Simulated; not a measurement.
MgAgF3 (Pm-3m) from a database of computed structures, relaxed with r2SCAN, was run under altered settings. All numbers are computed, without spin polarisation but where a row says otherwise.

```xyz
5
Lattice="3.9102 0.0000 0.0000 0.0000 3.9102 0.0000 0.0000 0.0000 3.9102" Properties=species:S:1:pos:R:3 pbc="T T T"
Mg    0.0000    0.0000    0.0000
Ag    1.9551    1.9551    1.9551
F     1.9551    0.0000    0.0000
F     0.0000    1.9551    0.0000
F     0.0000    0.0000    1.9551
```

The base run's other keys:
```yaml
kpoints:
  mp_grid: { grid: [4, 4, 4] }
hamiltonian:
  xc: hse06
scf:
  occupations: { method: fixed }
  n_extra_bands: 5
```

It takes 13 iterations with 1189 plane waves at 420 eV and 10 k points, and leaves a mean stress of +2.38 GPa. The gap over this mesh is 4.236 eV. It ran on 4 threads of Arm Neoverse N1, on a shared host.

Outcomes, with energy and stress as changes against the base:
```tsv
setting	outcome	ΔF (meV/atom)	Δ mean stress (GPa)	gap on the mesh (eV)	iterations	wall time
scf.exx.ecutfock_ratio: 1	converged	+88	0.0	4.232	12	12 s
scf.exx.max_outer_iter: 1	refused	–	–	–	–	1.5 s
```
A dash marks a value that wasn't obtained or can't be compared. Stress is positive in compression. The base took 15 s.

- scf.exx.ecutfock_ratio: 1. The free energy moves by +88 meV an atom, the mean stress by 0.0 GPa and the gap on the mesh by -0.004 eV (to 4.232). 
- scf.exx.max_outer_iter: 1. The input is refused before any iteration. Error: invalid value for `scf.exx.max_outer_iter`: an exchange loop that starts behind the semilocal warm-up accepts no state before cycle 2, and this deck runs one: type 2 or more, or drop the key

The runs are scalar-relativistic, without spin-orbit coupling.

The stress of a hybrid is loosely converged in these runs.

The meshes of the hybrids are coarse, so their gaps aren't converged to the digits shown.
